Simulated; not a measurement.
AlCo (CsCl type), relaxed with PBE (plane waves, PAW): a = 2.8518 Å, b = 2.8518 Å, c = 2.8518 Å, α = 90.00°, β = 90.00°, γ = 90.00°.

```
Item                  Value
--------------------  -----
ΔH_f (eV/atom)        -0.59
B₀ by P(V) fit (GPa)    179
```

**Question.** The same phase is relaxed and computed with r²SCAN in the same code. What are the cell and these values now?

**Answer.** a = 2.8221 Å, b = 2.8221 Å, c = 2.8221 Å, α = 90.00°, β = 90.00°, γ = 90.00°.

- ΔH_f (eV/atom) = -0.53
- B₀ by P(V) fit (GPa) = 198

All cells were relaxed under the symmetry of their starts (and spin orders); stability against distortions was not tested throughout. Rows with no word on spin ran without spin polarisation.

Potentials: the earlier of the program's two PAW sets.

The program is a plane-wave DFT code.

Formation energies count from the lowest solids of the elements computed at the same level, not from gases.
